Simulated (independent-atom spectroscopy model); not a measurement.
Angle-resolved photoemission from 0.9 nm La₂O₃ on GaAs

Simulated: angle-resolved photoelectron peak ratio of a uniform film on a substrate, with effective attenuation lengths from TPP-2M inelastic mean free paths (nominal band gaps) corrected for elastic scattering by the single-scattering albedo, Dirac-Hartree-Slater cross sections, magic-angle geometry in the dipole approximation. Angles are from the surface normal. Film La₂O₃ (6.3 g/cm³) on GaAs (5.32 g/cm³), photon energy 1486.7 eV, peaks La 3d5/2 (film) and Ga 2p3/2 (substrate).

Attenuation lengths: 1.11 nm for the film peak in the film, 0.736 nm for the substrate peak in the film and 0.826 nm in the substrate.

The ratio is R = R∞·[1 − exp(−d/(L_f cos θ))]/exp(−d/(L_s cos θ)), with L_f and L_s the first two lengths and R∞ = 1.819 the ratio of the bulk signals, which holds the third.

```csv
emission angle (°),film/substrate ratio
0,3.44
10,3.54
20,3.87
30,4.54
40,5.87
45,7.00
50,8.74
55,11.6
```
